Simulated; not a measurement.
Re2B:
```xyz
6
Lattice="3.5047 0.0000 0.0000 0.0000 3.5047 0.0000 0.0000 0.0000 5.9396" Properties=species:S:1:pos:R:3 pbc="T T T"
Re     0.0000     0.0000     0.0000
Re     1.7524     1.7524     0.0000
Re     1.7524     0.0000     2.0730
Re     0.0000     1.7524     3.8666
B      1.7524     0.0000     4.2284
B      0.0000     1.7524     1.7112
```

Relaxed with PBEsol. Special points in fractions of this cell's reciprocal vectors: Γ (0.000, 0.000, 0.000); X (0.000, 0.500, 0.000); M (0.500, 0.500, 0.000); Z (0.000, 0.000, 0.500); R (0.000, 0.500, 0.500); A (0.500, 0.500, 0.500).

Task: List the band energies nearest the Fermi level at these points for DFT-PBEsol with PAW potentials.

Result: In eV from the Fermi level; about four levels below and three above (degenerate sets whole), none deeper than 8.9 eV; points with the same levels are listed once.

```
k                          below                above
-  -----------------------------  -------------------
Γ        -1.23 -0.73 -0.73 -0.42  0.15 1.77 1.99 1.99
X        -0.66 -0.66 -0.54 -0.54  0.29 0.29 1.31 1.31
M        -1.26 -1.26 -0.81 -0.81  0.07 0.07 0.08 0.08
Z  -1.72 -1.72 -1.52 -1.40 -0.13       0.05 0.05 0.49
R        -1.36 -1.36 -0.83 -0.83  0.54 0.54 1.57 1.57
A        -2.68 -2.68 -0.25 -0.25  0.03 0.03 0.46 0.46
```

Space group P4/nmm. The cell is a constructed one: a structure type filled with these elements; neither database checked (COD, Materials Project) lists it. Its standing as an ambient phase is unchecked. Symmetry was held in the PBEsol relaxation; of distortions, only those at the zone centre were tested. The run is not spin-polarised. Scalar-relativistic: spin–orbit coupling is off unless named, which matters more the heavier the elements.

Potentials: the earlier of the program's two PAW sets. The files were generated under PBE; for other functionals the program regenerates the frozen cores, and for LDA and PBEsol the local potential too.
